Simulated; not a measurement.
## Property card for CoLi₄Nb₆O₁₈

CoLi₄Nb₆O₁₈:
```yaml
crystal:
  lattice:
    - [5.15723, 0.00000, 0.00000]
    - [-2.57861, 4.46629, 0.00000]
    - [0.00000, 0.00000, 13.89062]
  atoms:
    - { symbol: Co, position: [0.00000, 0.00000, 0.21394] }
    - { symbol: Li, position: [0.66667, 0.33333, 0.55709] }
    - { symbol: Li, position: [0.33333, 0.66667, 0.38831] }
    - { symbol: Li, position: [0.33333, 0.66667, 0.88211] }
    - { symbol: Li, position: [0.00000, 0.00000, 0.72188] }
    - { symbol: Nb, position: [0.33333, 0.66667, 0.16442] }
    - { symbol: Nb, position: [0.66667, 0.33333, 0.33839] }
    - { symbol: Nb, position: [0.00000, 0.00000, 0.50354] }
    - { symbol: Nb, position: [0.33333, 0.66667, 0.66884] }
    - { symbol: Nb, position: [0.66667, 0.33333, 0.83636] }
    - { symbol: Nb, position: [0.00000, 0.00000, 0.99425] }
    - { symbol: O, position: [0.05221, 0.73705, 0.10597] }
    - { symbol: O, position: [0.68485, 0.94779, 0.10597] }
    - { symbol: O, position: [0.00769, 0.36993, 0.27223] }
    - { symbol: O, position: [0.26295, 0.31515, 0.10597] }
    - { symbol: O, position: [0.36224, 0.99231, 0.27223] }
    - { symbol: O, position: [0.63007, 0.63776, 0.27223] }
    - { symbol: O, position: [0.70357, 0.04608, 0.43682] }
    - { symbol: O, position: [0.34251, 0.29643, 0.43682] }
    - { symbol: O, position: [0.67618, 0.71344, 0.60240] }
    - { symbol: O, position: [0.95392, 0.65749, 0.43682] }
    - { symbol: O, position: [0.03726, 0.32382, 0.60240] }
    - { symbol: O, position: [0.28656, 0.96274, 0.60240] }
    - { symbol: O, position: [0.37378, 0.38135, 0.76777] }
    - { symbol: O, position: [0.00757, 0.62622, 0.76777] }
    - { symbol: O, position: [0.33398, 0.03388, 0.93056] }
    - { symbol: O, position: [0.61865, 0.99243, 0.76777] }
    - { symbol: O, position: [0.69989, 0.66602, 0.93056] }
    - { symbol: O, position: [0.96612, 0.30011, 0.93056] }
```
The run is spin-polarised; directions of the spins, atom by atom: ↑ 0 0 0 0 0 0 0 0 0 0 0 0 0 0 0 0 0 0 0 0 0 0 0 0 0 0 0 0.

Space group P3 (No. 143); conventional cell a = 5.157 Å, b = 5.157 Å, c = 13.891 Å, α = 90.00°, β = 90.00°, γ = 120.00°.

Method: r²SCAN (plane waves, PAW). Structure relaxed to zero pressure with the same functional. Other levels are named where they apply.

Cell and energy:

```json
{
  "volume_per_atom": "11.03 Å³",
  "density": "4.84 g/cm³",
  "Formation energy from the elements (no fitted shifts)": "-2.67 eV/atom"
}
```

Electronic structure:

```json
{
 "band_gap": "1.53 eV (indirect)",
 "valence_band_maximum": "at L",
 "conduction_band_minimum": "on the K–H2 line, 21 % of the way from K (k = 0.333, 0.333, -0.104 in fractions of the reciprocal vectors) (2 equivalent valleys)",
 "smallest_direct_gap_on_the_standard_path": "1.57 eV"
}
```

Magnetism:

```json
{
 "magnetic_order": "ferromagnetic",
 "net_moment": "0.10 μB per atom"
}
```

Charges:

```json
{
 "bader_charges": "Co +1.40, Li +0.90 to +0.91, Nb +2.83 to +2.90, O -1.27 to -1.17 e"
}
```

The start of the workflow was typed in or built on a structure type; neither database checked (COD, Materials Project) lists it. Its standing as an ambient phase is unchecked. The r²SCAN relaxation kept the symmetry of its start; whether a distortion lowers the energy is not shown. Spin order of the final state: ferromagnetic, the only order run, not a proven ground state. Other orbital occupations within this spin state were not tried. No Hubbard U is applied. The references are the lowest solids computed at this level, not always the standard phases (solids in place of the gases). Scalar-relativistic: spin–orbit coupling is off unless named, which matters more the heavier the elements.

Potentials: the later of the program's two PAW sets.
